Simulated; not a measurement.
AgPt (L1₀ or tetragonal B2, P4/mmm) under volume change, the unnamed program at the PBEsol level (PAW), shape and atoms relaxed at each volume.

```tsv
V (Å³/atom)	E − E(relaxed) (meV/atom)	P (GPa)
14.314	92.7	23.24
14.786	…	…
15.258	…	…
15.730	0.0	0.00
16.202	7.8	-5.13
16.674	29.3	-9.32
17.146	62.0	-12.76
```

**Question.** Fill in the missing entries.

**Answer.** 
- 14.786, E − E(relaxed) (meV/atom): 38.4
- 14.786, P (GPa): 13.94
- 15.258, E − E(relaxed) (meV/atom): 8.9
- 15.258, P (GPa): 6.29

**Question.** What does a third-order Birch–Murnaghan fit give for V₀, B₀ and B′?

**Answer.** V₀ = 15.73 Å³/atom, B₀ = 189 GPa, B′ = 5.6.

The start of the workflow was typed in or built on a structure type; neither database checked (COD, Materials Project) lists it. Its standing as an ambient phase is unchecked. The PBEsol relaxation kept the symmetry of its start; its stability against distortions is not shown here. No spin polarisation was allowed. Scalar-relativistic: spin–orbit coupling is off unless named, which matters more the heavier the elements.

Potentials: the earlier of the program's two PAW sets. The files were generated under PBE; for other functionals the program regenerates the frozen cores, and for LDA and PBEsol the local potential too.
